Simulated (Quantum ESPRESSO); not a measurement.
Band energies of K$_{2}$Te

```
K2Te
1.0
    0.00000     4.04461     4.04461
    4.04461     0.00000     4.04461
    4.04461     4.04461     0.00000
K Te
2 1
Direct
  0.75000   0.75000   0.75000
  0.25000   0.25000   0.25000
  0.00000   0.00000   0.00000
```

PBE (pw.x of Quantum ESPRESSO, ONCV potentials, no spin-orbit coupling); path ΓXWKΓLUWLK,UX; energies in eV from the valence-band maximum.

```csv
k (1/Å),point,band 13,band 14,band 15,band 16,band 17,band 18,band 19,band 20
0.00,Γ,-12.93,-8.55,-0.06,-0.06,-0.06,2.26,5.00,5.00
0.11,,-12.93,-8.54,-0.14,-0.06,-0.06,2.41,4.95,5.04
0.33,,-12.92,-8.47,-0.47,-0.04,-0.04,3.28,4.57,5.31
0.55,,-12.91,-8.40,-0.72,-0.03,-0.03,3.39,4.67,5.27
0.78,X,-12.90,-8.36,-0.80,-0.02,-0.02,3.16,4.36,6.06
1.04,,-12.90,-8.36,-0.62,-0.24,-0.04,3.37,4.73,5.59
1.17,W,-12.90,-8.36,-0.44,-0.44,-0.05,3.46,5.12,5.12
1.30,,-12.90,-8.37,-0.56,-0.32,-0.03,3.45,4.81,5.50
1.44,K,-12.90,-8.37,-0.61,-0.28,-0.01,3.45,4.67,5.85
1.54,,-12.90,-8.38,-0.47,-0.42,0.00,3.67,4.74,5.51
1.75,,-12.91,-8.42,-0.55,-0.20,-0.01,3.95,4.62,5.04
1.95,,-12.92,-8.48,-0.42,-0.08,-0.03,3.17,4.91,4.97
2.16,,-12.93,-8.54,-0.13,-0.06,-0.06,2.39,4.98,5.01
2.26,Γ,-12.93,-8.55,-0.06,-0.06,-0.06,2.26,5.00,5.00
2.38,,-12.93,-8.54,-0.14,-0.06,-0.06,2.41,5.00,5.00
2.60,,-12.95,-8.48,-0.48,-0.03,-0.03,3.26,4.99,4.99
2.82,,-12.97,-8.41,-0.70,-0.01,-0.01,3.96,4.89,5.03
2.94,L,-12.99,-8.41,-0.73,0.00,0.00,4.09,4.72,5.04
3.03,,-12.96,-8.40,-0.71,-0.04,0.00,4.17,4.47,5.08
3.22,,-12.92,-8.38,-0.60,-0.25,0.00,3.83,4.64,5.38
3.41,U,-12.90,-8.37,-0.61,-0.28,-0.01,3.45,4.67,5.85
3.69,W,-12.90,-8.36,-0.44,-0.44,-0.05,3.46,5.12,5.12
3.87,,-12.91,-8.37,-0.53,-0.34,-0.02,3.65,4.89,5.25
4.05,,-12.95,-8.40,-0.67,-0.12,0.00,4.15,4.37,5.19
4.24,L,-12.99,-8.41,-0.73,0.00,0.00,4.09,4.72,5.04
4.39,,-12.95,-8.40,-0.68,-0.10,0.00,4.23,4.31,5.15
4.55,,-12.91,-8.38,-0.58,-0.28,0.00,3.74,4.70,5.45
4.71,K,-12.90,-8.37,-0.61,-0.28,-0.01,3.45,4.67,5.85
4.71,U,-12.90,-8.37,-0.61,-0.28,-0.01,3.45,4.67,5.85
4.80,,-12.90,-8.36,-0.71,-0.15,-0.01,3.29,4.53,6.06
4.99,X,-12.90,-8.36,-0.80,-0.02,-0.02,3.16,4.36,6.06
```

The PBE gap is indirect, 2.26 eV, from 25 % of the way from K to Γ to Γ; the smallest direct gap is 2.33 eV. Another valence extremum on the path lies within 0.02 eV, too close to call.

Spin-orbit coupling is left out, which matters for elements this heavy: edges can move by tenths of an eV.

Geometry relaxed with PBEsol.
